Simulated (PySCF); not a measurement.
A molecule has these computed properties:

* **highest occupied level (PBE/def2-TZVPD, PySCF; gas phase, geometry ωB97X-D3(BJ)/def2-SVP)**: -6.51 eV
* **dipole moment (PBE/def2-TZVPD, PySCF; gas phase, geometry ωB97X-D3(BJ)/def2-SVP)**: 0.68 D
* **orbital gap (PBE/def2-TZVPD, PySCF; gas phase, geometry ωB97X-D3(BJ)/def2-SVP)**: 4.89 eV
* **orbital gap (PBE0/def2-TZVPD, PySCF; gas phase, geometry ωB97X-D3(BJ)/def2-SVP)**: 6.94 eV
* **mean static polarisability (PBE/def2-TZVPD, PySCF; gas phase, geometry ωB97X-D3(BJ)/def2-SVP)**: 58.5 bohr³
* **highest occupied level (PBE0/def2-TZVPD, PySCF; gas phase, geometry ωB97X-D3(BJ)/def2-SVP)**: -7.78 eV
* **mean static polarisability (PBE0/def2-TZVPD, PySCF; gas phase, geometry ωB97X-D3(BJ)/def2-SVP)**: 55.8 bohr³
* **dipole moment (PBE0/def2-TZVPD, PySCF; gas phase, geometry ωB97X-D3(BJ)/def2-SVP)**: 0.65 D

Q: To which candidate do these values belong?
A) AlCl⁺ (cation, charge +1, SMILES [Al][Cl], multiplicity 2)
B) C2H7Al (SMILES [CH3][AlH][CH3])
C) CCl3 (SMILES Cl[C](Cl)Cl, multiplicity 2)
D) AlCl (SMILES [Al][Cl])

A: B, C2H7Al (SMILES [CH3][AlH][CH3]). The others differ: AlCl⁺ (cation, charge +1, SMILES [Al][Cl], multiplicity 2) has mean static polarisability 35.8 bohr³ (PBE/def2-TZVPD, PySCF; gas phase, geometry PBE0-D3(BJ)/def2-TZVPD) and mean static polarisability 35.0 bohr³ (PBE0/def2-TZVPD, PySCF; gas phase, geometry PBE0-D3(BJ)/def2-TZVPD); AlCl (SMILES [Al][Cl]) has dipole moment 1.59 D (PBE0/def2-TZVPD, PySCF; gas phase, geometry PBE0-D3(BJ)/def2-TZVPD) and dipole moment 1.52 D (PBE/def2-TZVPD, PySCF; gas phase, geometry PBE0-D3(BJ)/def2-TZVPD); CCl3 (SMILES Cl[C](Cl)Cl, multiplicity 2) has dipole moment 0.10 D (PBE0/def2-TZVPD, PySCF; gas phase, geometry B3LYP-D3(BJ)/def2-SVP) and dipole moment 0.13 D (PBE/def2-TZVPD, PySCF; gas phase, geometry B3LYP-D3(BJ)/def2-SVP).
